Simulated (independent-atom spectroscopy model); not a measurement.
X-ray reflectivity of CoSi₂ / GaN

Simulated: specular X-ray reflectivity by Parratt recursion with Névot-Croce roughness and Henke factors; no beam divergence or background; θ is the grazing angle of incidence, not 2θ. Photon energy 8047.8 eV; layers from the top.

```
layer  density (g/cm³)  thickness (nm)  roughness of its top (nm)
CoSi₂             4.94            41.8                       0.61
  GaN             6.15       substrate                       0.29
```

```csv
θ (°),log₁₀ R
0.07,-0.02
0.09,-0.02
0.11,-0.03
0.13,-0.03
0.15,-0.04
0.17,-0.05
0.19,-0.05
0.21,-0.06
0.23,-0.08
0.25,-0.09
0.27,-0.12
0.29,-0.18
0.31,-0.35
0.33,-0.53
0.35,-1.03
0.37,-0.97
0.39,-1.29
0.41,-1.50
0.43,-1.43
0.45,-1.56
0.47,-1.86
0.49,-1.92
0.51,-1.84
0.53,-1.94
0.55,-2.21
0.57,-2.33
0.59,-2.22
0.61,-2.23
0.63,-2.42
0.65,-2.66
0.67,-2.62
0.69,-2.52
0.71,-2.59
0.73,-2.82
0.75,-2.99
0.77,-2.89
0.79,-2.81
0.81,-2.90
0.83,-3.15
0.85,-3.28
```

The reflectivity stays below one half from 0.31° on. Away from its ends the grid shows 6 minima deeper than 0.02 in log₁₀ R, and log₁₀ R is -3.3 at 0.85°.
